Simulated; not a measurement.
TiBiO3:
```
TiBiO3
1.0
    3.94051     0.00000     0.00000
    0.00000     3.94051     0.00000
    0.00000     0.00000     4.03517
Ti Bi O
1 1 3
Direct
  0.50000   0.50000   0.45513
  0.00000   0.00000   0.02023
  0.50000   0.50000   0.90279
  0.50000   0.00000   0.36392
  0.00000   0.50000   0.36392
```
The run is spin-polarised and ferromagnetic, with a weak total moment of 0.21 μB per cell, mostly on Ti (k-mesh 10×10×10).

Relaxed with PBEsol. Special points in fractions of this cell's reciprocal vectors: Γ (0.000, 0.000, 0.000); X (0.000, 0.500, 0.000); M (0.500, 0.500, 0.000); Z (0.000, 0.000, 0.500); R (0.000, 0.500, 0.500); A (0.500, 0.500, 0.500).

### Question
List the band energies nearest the Fermi level at these points for PBEsol (plane waves, PAW).

### Answer
In eV from the Fermi level; about four levels below and three above (degenerate sets whole), none deeper than 8.9 eV; points with the same levels are listed once.

```csv
k,below,above
Γ ↑,-4.54 -4.54 -4.18 -0.59,0.40 0.40 1.37
X ↑,-4.57 -4.26 -3.56 -0.67,0.52 0.77 0.85
M ↑,-5.42 -5.42 -4.58 -3.78,0.13 0.80 0.80
Z ↑,-4.30 -4.30 -3.91 -1.63 -0.57,1.45 1.45 2.03
R ↑,-6.02 -4.72 -4.59 -3.54,0.16 0.87 1.29
A ↑,-6.58 -3.80 -3.47 -3.47,0.99 0.99 1.11
Γ ↓,-4.53 -4.53 -4.17 -0.31,0.49 0.49 1.41
X ↓,-4.56 -4.26 -3.56 -0.63,0.61 0.94 1.03
M ↓,-5.40 -5.40 -4.58 -3.78,0.30 0.89 0.89
Z ↓,-4.29 -4.29 -3.90 -1.58 -0.28,1.54 1.54 2.10
R ↓,-6.01 -4.70 -4.58 -3.54,0.34 0.92 1.32
A ↓,-6.55 -3.79 -3.48 -3.48,1.08 1.08 1.37
```

Space group P4mm. The start of the workflow was typed in or built on a structure type; neither database checked (COD, Materials Project) lists it. Whether it is the stable phase at ambient conditions was not checked. Symmetry was held in the PBEsol relaxation; whether a distortion lowers the energy is not shown. Magnetic state: ferromagnetic, the only order run, not a proven ground state. The weak moment is delicate: a run on a coarser 8×8×8 mesh, in a slightly different cell, lost it, so the spin splitting of the bands is uncertain. The cell computed holds one magnetic atom, so no antiferromagnetic order was within reach. No Hubbard U is applied. The compound may be a true metal, but semilocal functionals without U, or a wrong spin order, can also close a gap. Spin–orbit coupling is left out wherever it is not named.

Potentials: the earlier of the program's two PAW sets. The files were generated under PBE; for other functionals the program regenerates the frozen cores, and for LDA and PBEsol the local potential too.
